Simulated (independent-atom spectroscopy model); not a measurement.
## Electron backscattering and penetration of Cs₂NaBiI₆

Material: Cs₂NaBiI₆, density 4.267 g/cm³ (from a DFT-relaxed cell). Monte Carlo simulation with 6000 electron tracks, free-atom Dirac elastic cross sections and the Joy-Luo stopping power; no straggling, secondaries or channelling.

Beam tilt 45° from the normal.

| beam (keV) | backscatter coefficient | mean exit energy / beam energy | depth holding 99 % of tracks (nm) | median deposition depth (nm) | radius holding 90 % of exits (nm) |
| --- | --- | --- | --- | --- | --- |
| 5 | 0.49 | 0.76 | 260 | 67 | 140 |
| 10 | 0.51 | 0.77 | 720 | 190 | 400 |
| 50 | 0.53 | 0.80 | 9600 | 2600 | 5100 |

Run: 2.1 s of CPU time on 1 thread of Intel(R) Xeon(R) Processor @ 2.60GHz (shared host), peak memory 0.87 GiB.
